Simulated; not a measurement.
CdIn₂S₄:
```yaml
crystal:
  lattice:
    - [0.00000, 5.37249, 5.37249]
    - [5.37249, 0.00000, 5.37249]
    - [5.37249, 5.37249, 0.00000]
  atoms:
    - { symbol: Cd, position: [0.50000, 0.50000, 0.50000] }
    - { symbol: Cd, position: [0.75000, 0.75000, 0.75000] }
    - { symbol: In, position: [0.12500, 0.12500, 0.12500] }
    - { symbol: In, position: [0.62500, 0.12500, 0.12500] }
    - { symbol: In, position: [0.12500, 0.12500, 0.62500] }
    - { symbol: In, position: [0.12500, 0.62500, 0.12500] }
    - { symbol: S, position: [0.88398, 0.88398, 0.88398] }
    - { symbol: S, position: [0.90195, 0.36602, 0.36602] }
    - { symbol: S, position: [0.88398, 0.88398, 0.34805] }
    - { symbol: S, position: [0.36602, 0.90195, 0.36602] }
    - { symbol: S, position: [0.34805, 0.88398, 0.88398] }
    - { symbol: S, position: [0.36602, 0.36602, 0.36602] }
    - { symbol: S, position: [0.88398, 0.34805, 0.88398] }
    - { symbol: S, position: [0.36602, 0.36602, 0.90195] }
```

Relaxed with LDA. Special points in fractions of this cell's reciprocal vectors: Γ (0.000, 0.000, 0.000); X (0.500, 0.000, 0.500); U (0.625, 0.250, 0.625); K (0.375, 0.375, 0.750); L (0.500, 0.500, 0.500); W (0.500, 0.250, 0.750).

**Question.** List the band energies nearest the valence-band maximum at these points for the unnamed program at the LDA level (PAW).

**Answer.** In eV from the valence-band maximum; about four levels below and three above (degenerate sets whole), none deeper than 8.9 eV; points with the same levels are listed once.

```csv
k,below,above
Γ,-0.20 -0.20 -0.14 -0.14 -0.14,1.19 1.80 1.80 1.80
X,-0.42 -0.42 -0.15 -0.15,3.26 3.26 3.51 3.51
U,-0.86 -0.62 -0.37 -0.03,3.20 3.40 3.45
L,-0.39 -0.39 -0.05 -0.05,2.81 2.94 2.94
W,-0.80 -0.80 -0.25 -0.25,3.37 3.37 3.56 3.56
```

Space group Fd-3m (spinel). The cell was relaxed with LDA under the symmetry of its start. Scalar-relativistic: spin–orbit coupling is off unless named, which matters more the heavier the elements.

Potentials: the later of the program's two PAW sets.
